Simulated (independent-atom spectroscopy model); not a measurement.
## X-ray reflectivity of CoSi₂ / ZnSe / SiC

Model calculation of the specular X-ray reflectivity by Parratt recursion with Névot-Croce roughness and Henke factors; no beam divergence or background; θ is the grazing angle of incidence, not 2θ. Photon energy 8047.8 eV; layers from the top.

```tsv
layer	density (g/cm³)	thickness (nm)	roughness of its top (nm)
CoSi₂	4.68	5.38	0.34
ZnSe	4.5	45.8	0.79
SiC	3.21	substrate	0.66
```

```tsv
θ (°)	log₁₀ R
0.07	-0.02
0.09	-0.02
0.11	-0.03
0.13	-0.03
0.15	-0.04
0.17	-0.04
0.19	-0.05
0.21	-0.06
0.23	-0.08
0.25	-0.09
0.27	-0.13
0.29	-0.38
0.31	-0.62
0.33	-1.01
0.35	-0.99
0.37	-1.18
0.39	-1.39
0.41	-1.33
0.43	-1.50
0.45	-1.70
0.47	-1.64
0.49	-1.71
0.51	-1.93
0.53	-1.98
0.55	-1.95
0.57	-2.08
0.59	-2.27
0.61	-2.26
0.63	-2.25
0.65	-2.41
0.67	-2.58
0.69	-2.55
0.71	-2.55
0.73	-2.71
0.75	-2.87
0.77	-2.82
0.79	-2.81
0.81	-2.97
0.83	-3.13
0.85	-3.06
0.87	-3.04
0.89	-3.18
0.91	-3.33
0.93	-3.26
0.95	-3.22
0.97	-3.34
0.99	-3.47
1.01	-3.41
1.03	-3.36
1.05	-3.45
```

The reflectivity stays below one half from 0.29° on. Away from its ends the grid shows 10 minima deeper than 0.02 in log₁₀ R, and log₁₀ R is -3.5 at 1.05°.
